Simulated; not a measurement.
SiO$_{2}$ in space group Fd-3m (No. 227; Si on 8a, O on 16c), PBE in a plane-wave PAW code, all energies at zero smearing, with the estimated change up to a 700 eV cutoff added, with one set of potentials and settings (totals compare only within such a set). Cell of 6 atoms (2 Si, 4 O): -3548.139 eV.

```json
[
 {"element": "Si", "reference phase": "Fd-3m, 2 atoms in the cell", "E (eV/atom)": "-635.8096"},
 {"element": "O", "reference phase": "C2/m, 4 atoms in the cell, spin-polarised", "E (eV/atom)": "-565.0000"}
]
```

Formation energy per atom, worked out: (-3548.139 − 2×(-635.8096) − 4×(-565.0000))/6 = -2.753 eV/atom (-266 kJ per mol of atoms), at 0 K, without zero-point energy or fitted corrections.

This is a known high-temperature phase of the composition, computed here at zero pressure and temperature. Symmetry was held in the PBE relaxation. At this level the phase is dynamically unstable (imaginary phonons). The references are the lowest solids computed at this level, not always the standard phases (solids in place of the gases).

Potentials: the later of the program's two PAW sets.
